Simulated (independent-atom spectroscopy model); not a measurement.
## X-ray reflectivity of MgO / PbS / GaN / ZrO₂ / Al₂O₃

Model calculation of the specular X-ray reflectivity by Parratt recursion with Névot-Croce roughness and Henke factors; no beam divergence or background; θ is the grazing angle of incidence, not 2θ. Photon energy 8047.8 eV; layers from the top.

```tsv
layer	density (g/cm³)	thickness (nm)	roughness of its top (nm)
MgO	3.27	2.1	0.7
PbS	7.06	3.58	0.62
GaN	5.73	24.8	0.86
ZrO₂	5.56	2.11	0.17
Al₂O₃	3.95	substrate	0.7
```

(θ (°), log₁₀ R): (0.080, -0.01), (0.110, -0.02), (0.140, -0.02), (0.170, -0.03), (0.200, -0.04), (0.230, -0.05), (0.260, -0.06), (0.290, -0.09), (0.320, -0.18), (0.350, -0.95), (0.380, -0.84), (0.410, -1.29), (0.440, -1.52), (0.470, -1.40), (0.500, -1.70), (0.530, -2.09), (0.560, -1.96), (0.590, -1.98), (0.620, -2.32), (0.650, -2.70), (0.680, -2.56), (0.710, -2.55), (0.740, -2.87), (0.770, -3.43), (0.800, -3.32), (0.830, -3.19), (0.860, -3.44), (0.890, -4.23), (0.920, -4.49), (0.950, -4.01), (0.980, -4.14), (1.010, -4.87), (1.040, -5.20), (1.070, -4.73), (1.100, -4.99), (1.130, -5.72), (1.160, -4.95), (1.190, -4.75), (1.220, -5.10), (1.250, -6.73), (1.280, -5.17), (1.310, -4.85), (1.340, -5.02), (1.370, -5.72), (1.400, -5.47), (1.430, -5.04), (1.460, -5.06), (1.490, -5.42), (1.520, -5.57), (1.550, -5.22), (1.580, -5.12), (1.610, -5.29), (1.640, -5.51), (1.670, -5.37), (1.700, -5.23), (1.730, -5.30), (1.760, -5.49), (1.790, -5.52), (1.820, -5.41), (1.850, -5.42)

The reflectivity stays below one half from 0.35° on. Away from its ends the grid shows 13 minima deeper than 0.02 in log₁₀ R, and log₁₀ R is -5.4 at 1.85°.
